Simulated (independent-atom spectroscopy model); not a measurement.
Simulated ion backscattering from a thin film (Rutherford cross sections with L'Ecuyer screening, mean atomic weights, no energy loss or resonances); ideal resolution, and atoms about as light as the ion give no peak. Conditions: 2 MeV ⁴He ions, scattering angle 165°.

Q: Which composition gives this spectrum?

```csv
energy (keV),relative intensity
862,6.7
1001,1.7
1663,41.1
1854,100.0
```

In this model the signal per atom, relative to the largest, is 0.0112 for the peak at 862, 0.0173 for the peak at 1001, 0.205 for the peak at 1663, 1.00 for the peak at 1854.

A. Rb₂Na₂PbF₅
B. Rb₂Na₂PbF₇
C. Rb₂Na₂PbF₆
D. Rb₂NaPbF₆

A: D. Assignments: 862 F, 1001 Na, 1663 Rb, 1854 Pb. Intensity over signal per atom gives F 6.7/0.0112 ≈ 600, Na 1.7/0.0173 ≈ 100, Rb 41.1/0.205 ≈ 200, Pb 100.0/1.00 ≈ 100, in the ratio 6 : 1 : 2 : 1.
